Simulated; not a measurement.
Q: Each is relaxed and computed with an electronic-structure code at the r²SCAN level (PAW). Which is the only one with a gap?
A) BP, rock salt
B) Sn4As3, R-3m (Sn on 6c, Sn on 6c, As on 6c, As on 3b)
C) B6As, R-3m (B on 18h, B on 18h, As on 6c)
D) BAs, P-6m2 (B on 1a, As on 1f)

A: C, B6As, R-3m (B on 18h, B on 18h, As on 6c). B6As: gap 2.88 eV (indirect); BAs: metal; Sn4As3: metal; BP: metal. Constructed cells (a structure type filled with these elements, in neither database checked): BAs, P-6m2 (B on 1a, As on 1f). Typed or built starts, not in the databases checked: BP, rock salt. Not the usual ambient phase: BAs, P-6m2 (B on 1a, As on 1f); BP, rock salt. Standing as an ambient phase not checked: B6As, R-3m (B on 18h, B on 18h, As on 6c); Sn4As3, R-3m (Sn on 6c, Sn on 6c, As on 6c, As on 3b). All cells were relaxed under the symmetry of their starts (and spin orders); stability against distortions was not tested throughout. Spin–orbit coupling is left out wherever it is not named.

Potentials: the earlier of the program's two PAW sets. The files were generated under PBE; for other functionals the program regenerates the frozen cores, and for LDA and PBEsol the local potential too.
